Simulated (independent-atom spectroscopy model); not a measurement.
# X-ray reflectivity of CoSi₂ / Sc / AlAs / PbS / SiC

Simulated: specular X-ray reflectivity by Parratt recursion with Névot-Croce roughness and Henke factors; no beam divergence or background; θ is the grazing angle of incidence, not 2θ. Photon energy 10000 eV; layers from the top.

```csv
layer,density (g/cm³),thickness (nm),roughness of its top (nm)
CoSi₂,4.53,12.2,0.81
Sc,2.56,2.69,0.29
AlAs,3.7,25.7,0.68
PbS,7.5,1.64,0.55
SiC,3.21,substrate,0.23
```

(θ (°), log₁₀ R): (0.070, -0.01), (0.090, -0.02), (0.110, -0.02), (0.130, -0.03), (0.150, -0.04), (0.170, -0.05), (0.190, -0.07), (0.210, -0.13), (0.230, -0.30), (0.250, -0.44), (0.270, -0.72), (0.290, -0.66), (0.310, -0.98), (0.330, -1.66), (0.350, -1.49), (0.370, -1.73), (0.390, -3.57), (0.410, -2.00), (0.430, -1.87), (0.450, -2.47), (0.470, -2.31), (0.490, -1.80), (0.510, -1.81), (0.530, -2.29), (0.550, -3.24), (0.570, -2.45), (0.590, -2.36), (0.610, -2.79), (0.630, -3.13), (0.650, -2.76), (0.670, -2.91), (0.690, -4.51), (0.710, -3.02), (0.730, -2.55), (0.750, -2.58), (0.770, -3.09), (0.790, -4.83), (0.810, -3.12), (0.830, -2.91), (0.850, -3.12)

The reflectivity stays below one half from 0.23° on. Away from its ends the grid shows 8 minima deeper than 0.02 in log₁₀ R, and log₁₀ R is -3.1 at 0.85°.
